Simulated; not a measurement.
With DFT-LDA with PAW potentials, Na in the hcp (Mg type) structure (P6_3/mmc) relaxes to a = 3.594 Å, c = 5.965 Å. Na has 12 nearest neighbours from 3.59 Å (anticuboctahedral).

Electronic character: metallic (no gap).

The bulk modulus is 9.1 GPa. The relaxed-ion elastic constants in GPa are C11 = 14.4, C12 = 9.0, C13 = 4.2, C33 = 18.3, C44 = 2.7. The elastic constants imply a Debye temperature near 177 K. The highest mode at Γ lies at 135 cm⁻¹.

The first step of the workflow began from a Materials Project structure, measured or hypothetical; the Crystallography Open Database files this formula in space group No. 194, but the cells were not matched. It is not the phase usual at ambient conditions (space group No. 229). Symmetry was held in the LDA relaxation; of distortions, only those at the zone centre were tested. As this level gives no gap, shear constants depend on the k-mesh and smearing (Fermi–Dirac, 0.1 eV here). As this level gives no gap, phonon frequencies hold no LO–TO term and depend on the k-mesh and smearing (Fermi–Dirac, 0.1 eV here). Axis ratios of metals converge slowly with the k-mesh, so a and c are less sure than the volume.

Potentials: the later of the program's two PAW sets.
